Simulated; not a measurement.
Formation energies at 0 K from r²SCAN in a plane-wave PAW code, against the elements in the same set-up, with no fitted corrections:

```tsv
phase	ΔH_f (eV/atom)
TiSi2, Cmcm (Ti on 4c, Si on 4c, Si on 4c)	-0.545
TiSi, Pnma (Ti on 4c, Si on 4c)	-0.794
Ti5Si3, P6_3/mcm (Ti on 4d, Ti on 6g, Si on 6g)	-0.802
```

### Question
Is Ti5Si3, P6_3/mcm (Ti on 4d, Ti on 6g, Si on 6g) stable against these phases and the elements?

### Answer
The lowest competing mixture is 0.75 TiSi + 0.25 Ti (fractions of atoms) at -0.595 eV/atom, so it lies 207 meV/atom below it and is stable within this set. The full set behind this holds at least three quarters of the ordered compounds of these elements in the selection from the Crystallography Open Database that was checked; others could change the result.

Standing as an ambient phase not checked: Ti5Si3, P6_3/mcm (Ti on 4d, Ti on 6g, Si on 6g); TiSi, Pnma (Ti on 4c, Si on 4c). All cells were relaxed under the symmetry of their starts (and spin orders); stability against distortions was not tested throughout. Rows with no word on spin ran without spin polarisation.

Potentials: the earlier of the program's two PAW sets.

Formation energies count from the lowest solids of the elements computed at the same level, not from gases.
